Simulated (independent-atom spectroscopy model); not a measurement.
# K₂LiInAs₂: electron backscattering and penetration

Material: K₂LiInAs₂, density 3.499 g/cm³ (from a DFT-relaxed cell). Monte Carlo simulation with 6000 electron tracks, free-atom Dirac elastic cross sections and the Joy-Luo stopping power; no straggling, secondaries or channelling.

Input settings:

```yaml
task: "sem"
elements: ["K", "Li", "In", "As"]
counts: [2, 1, 1, 2]
density: 3.499   # g/cm^3
beam_energy: [2, 5, 50]   # keV
tilt: 30   # deg
```

Beam tilt 30° from the normal.

```csv
beam (keV),backscatter coefficient,mean exit energy / beam energy,depth holding 99 % of tracks (nm),median deposition depth (nm),radius holding 90 % of exits (nm)
2,0.35,0.69,73,20,38
5,0.36,0.71,280,81,160
50,0.38,0.72,12000,3600,7100
```

Run: 1.4 s of CPU time on 1 thread of Intel(R) Xeon(R) Processor @ 2.60GHz (shared host), peak memory 0.87 GiB.
